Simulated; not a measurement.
BP:
```cif
data_B3P3
_chemical_formula_sum 'B3 P3'
_space_group_name_H-M_alt 'P6222'
_space_group_IT_number 180
_space_group_name_Hall 'P 62 2 (0 0 4)'
_cell_length_a 3.26457
_cell_length_b 3.26457
_cell_length_c 6.97688
_cell_angle_alpha 90.000
_cell_angle_beta 90.000
_cell_angle_gamma 120.000
loop_
_atom_site_label
_atom_site_type_symbol
_atom_site_symmetry_multiplicity
_atom_site_Wyckoff_symbol
_atom_site_fract_x
_atom_site_fract_y
_atom_site_fract_z
_atom_site_occupancy
B1 B 3 d 0.50000 0.00000 0.50000 1
P1 P 3 c 0.50000 0.00000 0.00000 1
```

This is the r²SCAN+D4-relaxed structure.

Q: All from DFT-r²SCAN+D4 with PAW potentials, unless another level is named. Predict the Bader charges.

A: B +0.48, P -0.48 e.

Space group P6_222. The start of the workflow was typed in or built on a structure type; neither database checked (COD, Materials Project) lists it. It is not the phase usual at ambient conditions (space group No. 216). The cell was relaxed with r²SCAN+D4 under the symmetry of its start; its stability against distortions is not shown here.

Potentials: the later of the program's two PAW sets.
